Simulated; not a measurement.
NaTaO3:
```
NaTaO3
1.0
    5.48498     0.00000     0.00000
    0.00000     5.48498     0.00000
    0.00000     0.00000     3.95405
Na Ta O
2 2 6
Direct
  0.00000   0.50000   0.50000
  0.50000   0.00000   0.50000
  0.00000   0.00000   0.00000
  0.50000   0.50000   0.00000
  0.69961   0.19961   0.00000
  0.30039   0.80039   0.00000
  0.80039   0.69961   0.00000
  0.19961   0.30039   0.00000
  0.00000   0.00000   0.50000
  0.50000   0.50000   0.50000
```

Relaxed with PBEsol.

Give charges and volumes of the independent atoms from Bader basins, the unnamed program at the PBEsol level (PAW).



| atom | Bader charge (e) | Bader volume (Å³) |
|---|---|---|
| Na1 | +0.89 | 8.4 |
| Ta3 | +2.90 | 9.2 |
| O5 | -1.26 | 13.7 |
| O9 | -1.27 | 14.4 |

Space group P4/mbm. The workflow started from a Materials Project entry (that database holds measured and hypothetical structures alike); the Crystallography Open Database files this formula in space group No. 127, but the cells were not matched. Its standing as an ambient phase is unchecked. The PBEsol relaxation kept the symmetry of its start; its stability against distortions is not shown here. The run is not spin-polarised. Scalar-relativistic: spin–orbit coupling is off unless named, which matters more the heavier the elements.

Potentials: the later of the program's two PAW sets.
